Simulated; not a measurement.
# Calculated field gradients at the nuclei for VBiO₄

The cell is an entry of the Crystallography Open Database (COD) (listed for 566 K), its atoms then relaxed with PBE in this cell.

Space group I4_1/a:1 (No. 88); a = 5.1470, c = 11.7216 Å.

```
site  Wyckoff  site symmetry       x       y       z
   V       4a           -4..  0.0000  0.5000  0.2500
  Bi       4b           -4..  0.5000  0.0000  0.2500
   O      16f              1  0.6394  0.2491  0.8286
```

One atom of each set is listed; the run and its k-mesh use a cell of 12 atoms with edges of 6.90, 6.90, 6.90 Å.

Method: Kohn–Sham DFT, r2SCAN, plane waves and PAW, scalar-relativistic, 500 eV cutoff, Γ-centred 6×6×6 k-points, Fermi–Dirac smearing 0.02 eV.

Conventions: |V_zz| ≥ |V_yy| ≥ |V_xx|, η = (V_xx − V_yy)/V_zz, C_Q = eQV_zz/h.

V-51: I = 7/2, Q = -52.00 mb; 209Bi: I = 9/2, Q = -516.0 mb; ¹⁷O: I = 5/2, Q = -25.58 mb. Quadrupole moments are those of Pyykkö's year-2017 table.

```
site  atoms                              first shell  V_xx, V_yy, V_zz (10²¹ V/m²)     η  C_Q (MHz)
   V      2                            4 O at 1.73 Å            -2.12, -2.12, 4.24  0.00      -5.33
  Bi      2                       8 O at 2.44–2.49 Å            -0.56, -0.56, 1.12  0.00      -14.0
   O      8  1 V at 1.73 Å; also 2 Bi at 2.44–2.49 Å             1.12, 2.98, -4.10  0.45       2.54
```

An axis of threefold or higher order runs through V and Bi, so V_zz lies along it and η is zero.

The largest force is 0.3 eV/Å, so the atoms aren't at the calculated equilibrium and relaxing them would move these values. Spin–orbit coupling is left out, which by the program's warning shifts gradients at and beside heavy atoms such as Bi by some per cent, and by up to a factor of two.

The run took 81 s of wall time (81 s of CPU time) and 1.3 GiB at its peak, on 1 thread of Arm Neoverse V1 (aarch64; 8 cores open to the job, memory cap 3.0 GiB, no GPU), a shared host with a load of 0.5 a core.
